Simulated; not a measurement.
A starting guess for Y:

```xyz
2
Lattice="3.6500 0.0000 0.0000 -1.8250 3.1610 0.0000 0.0000 0.0000 5.7341" Properties=species:S:1:pos:R:3 pbc="T T T"
Y      0.0000     2.1073     4.3006
Y      1.8250     1.0537     1.4335
```

What pressure does DFT-LDA with PAW potentials find here?

-3.9 GPa.

Cell and atoms are relaxed under the start's symmetry. What changes?

The volume shrinks by 9.4 % and the energy changes by -42 meV/atom; space group P6_3/mmc. Structure at the end of this first relaxation, on a coarse k-mesh:
```xyz
2
Lattice="3.5491 0.0000 0.0000 -1.7746 3.0736 0.0000 0.0000 0.0000 5.4944" Properties=species:S:1:pos:R:3 pbc="T T T"
Y      0.0000     2.0491     4.1208
Y      1.7746     1.0245     1.3736
```

The LDA relaxation kept the symmetry of its start. The run is not spin-polarised.

Potentials: the earlier of the program's two PAW sets. The files were generated under PBE; for other functionals the program regenerates the frozen cores, and for LDA and PBEsol the local potential too.
